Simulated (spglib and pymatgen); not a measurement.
## HfS: a form to analyse

```yaml
crystal:
  lattice:
    - [3.38520, 0.00000, 0.00000]
    - [-1.69260, 2.93167, 0.00000]
    - [0.00000, 0.00000, 3.42924]
  atoms:
    - { symbol: Hf, position: [0.00000, 0.00000, 0.00000] }
    - { symbol: S, position: [0.66667, 0.33333, 0.50000] }
```

Give the reciprocal lattice vectors (with 2π) and the volume of the Brillouin zone.

rows in 1/Å:
```
1.8561  1.0716  0.0000
0.0000  2.1432  0.0000
0.0000  0.0000  1.8322
```

Zone volume 7.289 Å⁻³.

How many irreducible k-points remain of a Γ-centred 11×11×10 mesh, with time reversal?

96 of 1210.

The structure is the DFT-relaxed one (GGA, GGA+U or r2SCAN) of Materials Project entry mp-1206743. Analysis: spglib and pymatgen, 0.01 Å.
